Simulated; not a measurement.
Magnetovolume behaviour of BeCo (Pm-3m)

```
CELL_PARAMETERS angstrom
2.60600 0.00000 0.00000
0.00000 2.60600 0.00000
0.00000 0.00000 2.60600
ATOMIC_POSITIONS crystal
Be 0.00000 0.00000 0.00000
Co 0.50000 0.50000 0.50000
```

The reference geometry is a structure as deposited in COD; nothing is relaxed.

Common settings: PBE, 13×13×13 k mesh, Fermi–Dirac smearing of 0.05 eV. PAW means the program on its default frozen-core files; LAPW is all-electron LAPW. Site moments are integrated in spheres about the atoms, whose radii differ between the methods. Start moments of the first PAW run (μB): Co2 2.

The cell shown is scaled evenly to other volumes, and every spin-polarised run starts from the same moments.

The search for lower states is left at its default.

Problem. Over V/V₀ from 0.7 to 1.2, do the moments collapse, and if so where?

Solution. The moments are gone at V/V₀ = 0.76 (88 GPa) and below, and present from 0.82 (53 GPa) upwards, where the largest is 0.22 μB at first.
```tsv
V/V₀	Å³/atom	M PAW (μB/cell)	M LAPW (μB/cell)	largest site moment, PAW (μB)	P PAW (GPa)	P LAPW (GPa)	F − F(unpolarised), PAW (meV/atom)
0.7	6.19	0.00	0.00	0.00	137.1	136.9	0
0.76	6.73	0.00	–	0.00	87.7	–	0
0.82	7.26	0.22	0.22	0.22	53.0	52.9	0
0.88	7.79	0.30	–	0.32	28.2	–	-1
0.94	8.32	0.35	0.35	0.37	10.2	10.1	-2
1	8.85	0.39	0.39	0.42	-2.9	-3.0	-4
1.06	9.38	0.43	–	0.47	-12.5	–	-5
1.12	9.91	0.48	0.48	0.53	-19.4	-19.4	-7
1.2	10.62	0.59	0.59	0.66	-25.6	-25.6	-10
```

Problem. How fast does the largest site moment change with volume about V₀?

Solution. d ln m/d ln V ≈ ln(0.470/0.370)/ln(1.06/0.94) = 1.98. A value over one marks an itinerant moment that hangs on the bandwidth.

Problem. Fit a third-order Birch–Murnaghan equation to the PAW pressures of the magnetic runs between 0.85 and 1.11 V₀. What are the zero-pressure volume and bulk modulus, and what do the unpolarised runs give?

Solution. V = 8.72 Å³/atom (0.985 V₀), B = 198 GPa, B′ = 4.2, with a worst miss of 0.01 GPa. The unpolarised pressures, 27.8, 9.8, -3.4, -13.0 GPa at V/V₀ = 0.88, 0.94, 1, 1.06, give 8.70 Å³/atom and 200 GPa, so the moments change the volume by +0.2 %. Cell shape and inner coordinates are held, so these aren't the relaxed crystal's values unless symmetry fixes them.

 The magnetic state is the one that this cell and start allow. It needn't be the compound's measured order, which may need a larger cell or be absent.

Time and hardware: 24 timed runs behind this (inputs of 2 atoms) needed 1.1 to 29 s of wall time each (median 5.4 s), on one thread of Arm Neoverse V1. Launch command: `dft run input.yaml --threads 1 --pin off --max-ram 3072MiB --backend cpu --events-out ev --progress --plain --runs-dir out`. The hosts were shared, and the program was a development build.
